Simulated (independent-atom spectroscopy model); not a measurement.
## ScInNi₄: photoelectron survey

Material: ScInNi₄, density 8.208 g/cm³ (from a DFT-relaxed cell). Simulated survey. Each area is atoms × Dirac-Hartree-Slater cross section × dipole angular factor (unpolarised light) × TPP-2M mean free path, with flat transmission and tabulated elemental binding energies, so there are no chemical shifts. The TPP-2M gap parameter is set to 0, which shortens the paths if the solid is an insulator. Listed are full shells bound by more than 14 eV, with kinetic energy above 150 eV and area above 1 % of the strongest (a doublet is listed only if both partners pass the cuts on binding and kinetic energy, and then whole if its stronger partner passes 1 %); Auger lines and the 2s levels of N, O and F are left out, and shallow levels are bands in real solids.

Conditions: photon energy 1253.6 eV, 90° between source and analyser.

```csv
binding energy (eV),assignment,relative intensity
16.9,In 4d5/2,5.2
17.7,In 4d3/2,3.6
28.3,Sc 3p,2.6
51.1,Sc 3s,1.6
66.2,Ni 3p3/2,22.0
68.0,Ni 3p1/2,11.3
73.5,In 4p,8.6
110.8,Ni 3s,12.9
122.9,In 4s,2.6
398.7,Sc 2p3/2,13.0
403.6,Sc 2p1/2,6.6
443.9,In 3d5/2,37.3
451.4,In 3d3/2,25.5
498.0,Sc 2s,7.9
665.3,In 3p3/2,18.0
703.2,In 3p1/2,8.2
827.2,In 3s,5.5
852.7,Ni 2p3/2,100.0
870.0,Ni 2p1/2,49.8
1008.6,Ni 2s,25.7
```
